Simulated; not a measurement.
Computed with DFT PBE+D3(BJ), scalar-relativistic, plane waves, PAW. Settings: cutoff 420 eV, Γ-centred meshes spaced at most about 0.3 Å⁻¹, and about 0.25 Å⁻¹ or finer for metals (2π included), Gaussian smearing. No spin polarisation.

Temperature and zero-point effects are left out. Both are relaxed sheets, periodic along a and b.

Two relaxed structures of SbAs:

A.

```yaml
crystal:
  periodic: [true, true, false]
  lattice:
    - [3.82241, 0.00000, 0.00000]
    - [-1.91120, 3.31030, 0.00000]
    - [0.00000, 0.00000, 37.10385]
  atoms:
    - { symbol: Sb, position: [0.00000, 0.00000, 0.19221] }
    - { symbol: Sb, position: [0.00000, 0.00000, 0.37377] }
    - { symbol: As, position: [0.33333, 0.66667, 0.23320] }
    - { symbol: As, position: [0.33333, 0.66667, 0.33278] }
```

B.

```yaml
crystal:
  periodic: [true, true, false]
  lattice:
    - [4.91233, 0.00000, 0.00000]
    - [-2.45616, 4.25420, 0.00000]
    - [0.00000, 0.00000, 31.36000]
  atoms:
    - { symbol: Sb, position: [0.00000, 0.00000, 0.26016] }
    - { symbol: Sb, position: [0.66667, 0.33333, 0.31381] }
    - { symbol: As, position: [0.33333, 0.66667, 0.24748] }
    - { symbol: As, position: [0.33333, 0.66667, 0.32650] }
```

Question: Which would you expect to be lower, and how large is the difference?

Answer: A is lower, by 0.33 eV/atom. A has layer group p-6m2 (No. 78), 3.2 Å²/atom and a gap of 1.08 eV on its mesh; B has layer group p-3m1 (No. 72), 5.2 Å²/atom and no gap. Counting As atoms around Sb (those within 1.25 times the shortest such distance or 1.15 times the sum of covalent radii; a plus sign parts nearer from farther groups), A has Sb 3 and B has Sb 3+3. B holds As–As pairs (shortest 2.48 Å); in A the shortest As–As distance is 3.69 Å. Even the lower one lies +0.22 eV/atom against the reference forms of the elements (uncorrected), so neither is stable at this level. In A, Sb at height 0.00 Å has 3 As at 2.68 Å; As at height 1.52 Å has 3 Sb at 2.68 Å. In B, Sb at height 0.40 Å has 3 As at 2.86 Å; As at height 0.00 Å has 1 As at 2.48 Å. Both come from invented guesses.

These runs have no spin–orbit coupling, which can matter for Sb. Kohn–Sham gaps at this level usually fall short of measured ones. The missing spin–orbit coupling can work the other way here. Cells relaxed within their symmetry can be saddle points.
